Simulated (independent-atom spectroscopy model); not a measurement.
## X-ray reflectivity of WS₂ / Si

Simulated: specular X-ray reflectivity by Parratt recursion with Névot-Croce roughness and Henke factors; no beam divergence or background; θ is the grazing angle of incidence, not 2θ. Photon energy 6930.3 eV; layers from the top.

```
layer  density (g/cm³)  thickness (nm)  roughness of its top (nm)
  WS₂             7.36            40.9                       0.29
   Si             2.33       substrate                       0.23
```

(θ (°), log₁₀ R): (0.080, -0.01), (0.110, -0.02), (0.140, -0.03), (0.170, -0.03), (0.200, -0.04), (0.230, -0.05), (0.260, -0.06), (0.290, -0.07), (0.320, -0.09), (0.350, -0.11), (0.380, -0.16), (0.410, -0.29), (0.440, -0.63), (0.470, -0.89), (0.500, -1.11), (0.530, -1.13), (0.560, -1.68), (0.590, -1.41), (0.620, -1.53), (0.650, -2.12), (0.680, -1.78), (0.710, -1.75), (0.740, -2.29), (0.770, -2.27), (0.800, -1.97), (0.830, -2.21), (0.860, -2.83), (0.890, -2.35), (0.920, -2.23), (0.950, -2.66), (0.980, -3.03), (1.010, -2.50), (1.040, -2.50), (1.070, -3.04), (1.100, -3.15), (1.130, -2.67), (1.160, -2.73), (1.190, -3.35), (1.220, -3.28), (1.250, -2.84)

The reflectivity stays below one half from 0.44° on. Away from its ends the grid shows 7 minima deeper than 0.02 in log₁₀ R, and log₁₀ R is -2.8 at 1.25°.
